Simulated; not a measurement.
SiO2:
```
CELL_PARAMETERS angstrom
      2.61284     0.00000     0.00000
     -1.30642     2.26278     0.00000
      0.00000     0.00000     9.87882
ATOMIC_POSITIONS crystal
  Si 0.33333 0.66667 0.25000
  Si 0.66667 0.33333 0.75000
  O  0.33333 0.66667 0.64016
  O  0.66667 0.33333 0.14016
  O  0.66667 0.33333 0.35984
  O  0.33333 0.66667 0.85984
```

x, y and z are the axes in which the lattice vectors are written.

**Question.** Give the high-frequency dielectric tensor and the Born effective charge tensors of the independent atoms from DFPT, plane-wave PAW PBE+D3(BJ).

**Answer.** 
ε∞:
```
3.89  0.00  0.00
0.00  3.89  0.00
0.00  0.00  2.67
```
Z* of atom 1 (Si), rows: field, columns: displacement, in e:
```
3.78  0.00  0.00
0.00  3.78  0.00
0.00  0.00  1.76
```
Z* of atom 3 (O), rows: field, columns: displacement, in e:
```
-1.89   0.00   0.00
 0.00  -1.89   0.00
 0.00   0.00  -0.88
```

Static charges for comparison (Bader): Si1 +3.10, O3 -1.55 e. Born charges measure polarisation by displacement and can exceed these by far.

Space group P6_3/mmc. A made-up cell: these elements were put on the sites of a structure type; the Crystallography Open Database files this formula in space group No. 194, but the cells were not matched. It is not the phase usual at ambient conditions (space group No. 92, 152, 154). Symmetry was held in the PBE+D3(BJ) relaxation. At this level the phase is dynamically unstable (imaginary phonons). The volume moved by 33 % from the start of the relaxation.

Potentials: the later of the program's two PAW sets.
